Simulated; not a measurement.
The slice is one period of a {100} plane through atoms; its size isn't given.

All values below come from PBEsol (plane waves to 420 eV, PAW, scalar-relativistic). These are valence fields of a PAW run, semicore shells included where kept as valence: close to a nucleus they are smooth pseudo fields.

```
|9999887755554433332222223333445555778899|
|8888776655444433222222222233444455667788|
|7777665555443333222222222233334455556677|
|5555555544443322221111112222334444555555|
|5555444444333322111111111122333344444455|
|4444443333332211111111111111223333334444|
|3333333322221111110000001111112222333333|
|3333222222111111000000000011111122222233|
|2222222211111100000000000000111111222222|
|2222222211111100000000000000111111222222|
|2222222211111100000000000000111111222222|
|3333222222111111000000000011111122222233|
|3333333322221111110000001111112222333333|
|4444443333332211111111111111223333334444|
|5555444444333322111111111122333344444455|
|5555555544443322221111112222334444555555|
|7777665555443333222222222233334455556677|
|8888776655444433222222222233444455667788|
|9999887755554433332222223333445555778899|
|9999887755554433332222223333445555778899|
```
Scale: ten equal steps from -2.12 (start of '0') to 1.24 (end of '9'), in the order '0123456789'. Values: log₁₀ of the valence density in e/Å³. The map has 20 points along u (two characters each, u = 0 at the left) and 20 along v (v = 0 in the bottom row). The scale is logarithmic, as a density can span decades between atoms and voids.

```
|xxxx1144778899885522112255889988774411xx|
|xx11336677999988552211225588999977663311|
|4444667788999977441111114477999988776644|
|6677778899998866331100113366889999887777|
|8888999999887744220000002244778899999988|
|9999999988775522110000001122557788999999|
|9988887766442211000000000011224466778888|
|6655554433221100000000000000112233445555|
|2222221111000000000000000000000011112222|
|1111111100000000000000000000000000111111|
|2222221111000000000000000000000011112222|
|6655554433221100000000000000112233445555|
|9988887766442211000000000011224466778888|
|9999999988775522110000001122557788999999|
|8888999999887744220000002244778899999988|
|6677778899998866331100113366889999887777|
|4444667788999977441111114477999988776644|
|xx11336677999988552211225588999977663311|
|xxxx1144778899885522112255889988774411xx|
|xxxxxx446688999966221122669999886644xxxx|
```
Scale: ten equal steps from 0.01 (start of '0') to 0.75 (end of '9'), in the order '0123456789'. Values: electron localisation function (ELF). The map has 20 points along u (two characters each, u = 0 at the left) and 20 along v (v = 0 in the bottom row). Points within 0.5 Å of a nucleus are blanked (x), as the pseudised field means little there.

Problem. Which relaxed crystal do these maps come from?
A. ZnSe (zinc blende)
B. hypothetical BiB (zinc blende)
C. MgTe (zinc blende)

Solution. C, MgTe (zinc blende). Atoms on the slice: Te at (0.00, 0.00)

All were relaxed with their symmetry unable to fall. BiB was placed on the zincblende prototype; in this space group it isn't among the measured cells at hand, so it is a hypothetical phase, unless it forms under other conditions. Spin-orbit coupling is left out. This structure of MgTe comes from the Materials Project and wasn't matched to a measured cell, so whether it has been observed is unchecked; the measured ambient cells at hand have space group No. 186.
